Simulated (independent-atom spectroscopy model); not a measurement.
Angle-resolved photoemission from 9.6 nm Sc on Si

Simulated: angle-resolved photoelectron peak ratio of a uniform film on a substrate, with effective attenuation lengths from TPP-2M inelastic mean free paths (nominal band gaps) corrected for elastic scattering by the single-scattering albedo, Dirac-Hartree-Slater cross sections, magic-angle geometry in the dipole approximation. Angles are from the surface normal. Film Sc (2.98 g/cm³) on Si (2.33 g/cm³), photon energy 1486.7 eV, peaks Sc 2p3/2 (film) and Si 2s (substrate).

Attenuation lengths: 2.37 nm for the film peak in the film, 2.84 nm for the substrate peak in the film and 2.75 nm in the substrate.

The ratio is R = R∞·[1 − exp(−d/(L_f cos θ))]/exp(−d/(L_s cos θ)), with L_f and L_s the first two lengths and R∞ = 2.978 the ratio of the bulk signals, which holds the third.

```
emission angle (°)  film/substrate ratio
                 0                  86.1
                10                  90.9
                20                   107
                30                   147
                40                   245
```
